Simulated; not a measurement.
From formation energies to a reaction energy: TaAl4

Theory: DFT PBE, scalar-relativistic, plane waves, PAW. Settings: cutoff 420 eV, Γ-centred meshes spaced at most about 0.3 Å⁻¹, and about 0.25 Å⁻¹ or finer for metals (2π included), Gaussian smearing. No spin polarisation.

The zero of energy is the elements' standard structures at the same level; no fitted shifts are applied.

These are static total energies at zero pressure. These runs have no spin–orbit coupling, which can matter for Ta.

A trial structure of TaAl4 (reached from: a relaxed cell, shaken at random and relaxed again; relaxed: space group I4mm (No. 107), a = 6.237 Å, c = 5.794 Å) has a formation energy of 0.255 eV/atom. At its composition the lowest mixture among the elements and 3 reference phases computed alike (others may be missing) consists of these:

| phase | source | ΔE_f (eV/atom) |
| --- | --- | --- |
| Al (solid) | element | 0.000 |
| TaAl3 (I4/mmm) | COD | -0.314 |

**Question.** Write the balanced decomposition and find its energy per atom, per formula unit and per mole of formula units.

**Answer.** Balancing Ta and Al gives TaAl4 → Al + TaAl3. The left side holds 5 atoms, and the products take 1/5 (Al) and 4/5 (TaAl3) of them. The mixture therefore lies at 1/5 × (0.000) + 4/5 × (-0.314) = -0.251 eV/atom. The reaction energy is -0.251 − (0.255) = -0.506 eV/atom. Times 5 atoms that is -2.530 eV per TaAl4, and times 96.485 it is -244 kJ per mole of TaAl4. Decomposition is downhill, so the trial structure is unstable against this mixture.
